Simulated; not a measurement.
## CoSi2: computed property card

CoSi2:
```
CELL_PARAMETERS angstrom
      4.11912     0.00000     0.00000
     -2.05956     3.56726     0.00000
      0.00000     0.00000     2.47782
ATOMIC_POSITIONS crystal
  Co 0.00000 0.00000 0.00000
  Si 0.33333 0.66667 0.50000
  Si 0.66667 0.33333 0.50000
```

Space group P6/mmm (No. 191); conventional cell a = b = 4.119 Å, c = 2.478 Å, α = β = 90.00°, γ = 120.00°.

Method: PBEsol in a plane-wave PAW code. The cell and atoms are relaxed at this level. Other levels are named where they apply.

### Cell and energy

| Item | Result |
|---|---|
| Volume per atom | 12.14 Å³ |
| Density | 5.25 g/cm³ |
| Formation energy from the elements (no fitted shifts) | 0.23 eV/atom |

### Electronic structure

| Quantity | Result |
|---|---|
| Electronic character | metallic (no gap) |
| Density of states at the Fermi level | 1.1 states/eV per atom (mean over ±0.08 eV) |

### Magnetism

| Quantity | Value |
|---|---|
| Magnetic order | non-magnetic (starting moments vanished) |

### Mechanics

| Item | Result |
|---|---|
| Bulk modulus (Birch–Murnaghan fit) | 1620 kbar |
| Pressure derivative B′ | 4.5 |
| Elastic constants (relaxed ions, GPa) | C11 = 132, C12 = 246, C13 = 93.3, C33 = 334, C44 = -84.0 |
| Mechanical stability | unstable (C has a negative eigenvalue) |

### Phonons

| Quantity | Result |
|---|---|
| Highest zone-centre frequency | 393 cm⁻¹ |
| Zone-centre stability | unstable, softest mode 149i cm⁻¹ |

The cell is a constructed one: a structure type filled with these elements; neither database checked (COD, Materials Project) lists it. It is not the phase usual at ambient conditions (space group No. 225). The cell was relaxed with PBEsol under the symmetry of its start. The workflow began spin-polarised and lost its moments. The cell computed holds one magnetic atom, so no antiferromagnetic order was within reach. As this level gives no gap, shear constants depend on the k-mesh and smearing (Fermi–Dirac, 0.1 eV here). As this level gives no gap, phonon frequencies hold no LO–TO term and depend on the k-mesh and smearing (Fermi–Dirac, 0.1 eV here). The references are the lowest solids computed at this level, not always the standard phases.

Potentials: the earlier of the program's two PAW sets. The files were generated under PBE; for other functionals the program regenerates the frozen cores, and for LDA and PBEsol the local potential too.
